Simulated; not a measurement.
Mo:
```xyz
1
Lattice="-1.5558 1.5558 1.5558 1.5558 -1.5558 1.5558 1.5558 1.5558 -1.5558" Properties=species:S:1:pos:R:3 pbc="T T T"
Mo     0.0000     0.0000     0.0000
```

Relaxed with LDA. Special points in fractions of this cell's reciprocal vectors: Γ (0.000, 0.000, 0.000); H (0.500, -0.500, 0.500); N (0.000, 0.000, 0.500); P (0.250, 0.250, 0.250).

### Question
List the band energies nearest the Fermi level at these points for the unnamed program at the LDA level (PAW).

### Answer
In eV from the Fermi level; up to four levels below (degenerate sets whole), none deeper than 8.9 eV, and the lowest two above at N only; … stands for higher levels left out, which at Γ, H and P are all those above the Fermi level; points with the same levels are listed once.

```json
[
 {"k": "Γ", "below": "-7.40 -1.48 -1.48 -1.48", "above": "…"},
 {"k": "H", "below": "-5.78 -5.78", "above": "…"},
 {"k": "N", "below": "-5.59 -3.62", "above": "1.72 1.77 …"},
 {"k": "P", "below": "-2.73 -2.73 -2.73", "above": "…"}
]
```

Space group Im-3m (bcc (W type)). The cell was relaxed with LDA under the symmetry of its start. No spin polarisation was allowed. Scalar-relativistic: spin–orbit coupling is off unless named, which matters more the heavier the elements.

Potentials: the earlier of the program's two PAW sets. The files were generated under PBE; for other functionals the program regenerates the frozen cores, and for LDA and PBEsol the local potential too.
